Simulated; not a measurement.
Problem. Free-standing sheets of Zr2CO2, M2XT2 MXene (fcc sites)-type layer and Te, β-tellurene-type layer are relaxed with DFT-PBE with PAW potentials. Aligned at the vacuum level, what band offsets and what type of junction result?

Solution. Zr2CO2: VBM -5.34, CBM -4.37 eV; Te: VBM -4.84, CBM -3.57 eV. Valence offset 0.50 eV (Te higher), conduction offset 0.80 eV (Zr2CO2 lower): type II (staggered).

Natural alignment of Kohn–Sham levels: no interface dipole, strain or quasiparticle shift.

All cells were relaxed under the symmetry of their starts (and spin orders); stability against distortions was not tested throughout. Rows with no word on spin ran without spin polarisation. Scalar-relativistic: spin–orbit coupling is off unless named, which matters more the heavier the elements. Constructed layers (a layer type filled with these elements): Zr2CO2, M2XT2 MXene (fcc sites)-type layer; Te, β-tellurene-type layer.

Potentials: the later of the program's two PAW sets.

Edges and masses are those of Kohn–Sham bands, whose gap is no quasiparticle gap.
